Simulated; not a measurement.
LiBH₄ and its competing phases

Level of theory: DFT PBE, scalar-relativistic, plane waves, PAW. Settings: cutoff 420 eV, Γ-centred meshes spaced at most about 0.3 Å⁻¹ (2π included), Gaussian smearing. No spin polarisation.

The zero of energy is the elements' standard structures at the same level (H₂ as a molecule); no fitted shifts are applied.

Temperature and zero-point effects are left out. With hydrogen, zero-point motion can shift formation energies by some tens of meV/atom.

The competitors are the elements and 6 reference phases of this chemical system (from databases or known types: B5H9, BH3, LiB, LiB3, LiBH4, LiH), relaxed at the same level; some compounds that the Crystallography Open Database lists (B3H4, B3H5, LiB5H5, LiB6H6) aren't among them, so the margin is a lower bound.

The candidate was reached from: a relaxed cell, shaken at random and relaxed again.

```cif
data_structure
_symmetry_space_group_name_H-M 'P1'
_symmetry_Int_Tables_number 1
_cell_length_a 4.2453
_cell_length_b 4.2558
_cell_length_c 5.7923
_cell_angle_alpha 87.748
_cell_angle_beta 87.886
_cell_angle_gamma 89.243
_cell_volume 104.49
loop_
_atom_site_label
_atom_site_type_symbol
_atom_site_symmetry_multiplicity
_atom_site_Wyckoff_symbol
_atom_site_fract_x
_atom_site_fract_y
_atom_site_fract_z
_atom_site_occupancy
Li1 Li 1 a 0.02411 0.97604 0.99965 1
Li2 Li 1 a 0.44414 0.55316 0.49960 1
B1 B 1 a 0.99461 0.49200 0.77337 1
B2 B 1 a 0.51057 0.00295 0.22671 1
H1 H 1 a 0.03098 0.47497 0.98274 1
H2 H 1 a 0.72230 0.84474 0.31314 1
H3 H 1 a 0.08831 0.74725 0.69470 1
H4 H 1 a 0.55046 0.27932 0.26287 1
H5 H 1 a 0.71463 0.46266 0.74200 1
H6 H 1 a 0.25357 0.91461 0.30636 1
H7 H 1 a 0.14376 0.27854 0.68224 1
H8 H 1 a 0.52256 0.97377 0.01662 1
```

Problem. Is it stable, and against what?

Solution. Not the lowest form: another structure of the same formula lies lower. Its formation energy is -0.321 eV/atom. The lowest competing phase at this composition is this:

```csv
phase,space group,source,share of atoms,ΔE_f (eV/atom)
LiBH4,Pnma (No. 62),Materials Project,1.0000,-0.338
```

The candidate lies 17 meV/atom above this phase. Its margin to the true hull is at least that. The candidate matches no cell in the subsets of the Crystallography Open Database and the Materials Project at hand. Such a margin is small enough for a metastable phase. Whether it is a true minimum wasn't tested by phonons.
